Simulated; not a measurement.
A slice through TiC (rock salt). The slice is one period of a {110} plane (indices of the conventional cell) through atoms, with edges u (3.06 Å) and v (4.33 Å, at 90° to u); positions are given as fractions (u, v).

Computed with PBE (plane waves to 420 eV, PAW, scalar-relativistic). k mesh 18×18×18. These are valence fields of a PAW run, semicore shells included where kept as valence: close to a nucleus they are smooth pseudo fields. The relaxation of TiC began in Pnma and ended in this group. TiC is run without spin polarisation. TiC was relaxed with its symmetry unable to fall.

```
|9999999988664422111111000011111122446688999999|
|9999998877553322111100000000111122335577889999|
|9999887766443311110000000000001111334466778899|
|8888776655332211000000000000000011223355667788|
|6666554433221100000000000000000000112233445566|
|4444443322111100000000000000000000111122334444|
|3333332222110000000000000000000000001122223333|
|3333222222111100000000000000000000111122222233|
|3333332222111111000000000000000011111122223333|
|3333333322221111000000000000000011112222333333|
|4444443333222211110000000000001111222233334444|
|5555444444332222111100000000111122223344444455|
|5555555544333322111100000000111122333344555555|
|5555555544443322221111000011112222334444555555|
|5555555555443333221111000011112233334455555555|
|5555555555443333221111111111112233334455555555|
|5555555555443333221111000011112233334455555555|
|5555555544443322221111000011112222334444555555|
|5555555544333322111100000000111122333344555555|
|5555444444332222111100000000111122223344444455|
|4444443333222211110000000000001111222233334444|
|3333333322221111000000000000000011112222333333|
|3333332222111111000000000000000011111122223333|
|3333222222111100000000000000000000111122222233|
|3333332222110000000000000000000000001122223333|
|4444443322111100000000000000000000111122334444|
|6666554433221100000000000000000000112233445566|
|8888776655332211000000000000000011223355667788|
|9999887766443311110000000000001111334466778899|
|9999998877553322111100000000111122335577889999|
|9999999988664422111111000011111122446688999999|
|9999999988664422111111111111111122446688999999|
```
Scale: ten equal steps from -0.88 (start of '0') to 1.01 (end of '9'), in the order '0123456789'. Values: log₁₀ of the valence density in e/Å³. The map has 23 points along u (two characters each, u = 0 at the left) and 32 along v (v = 0 in the bottom row). The scale is logarithmic, as a density can span decades between atoms and voids.

Problem. Where are the atoms on this slice, and which are they?

Solution. Ti at (0.00, 0.00); C at (0.00, 0.50).
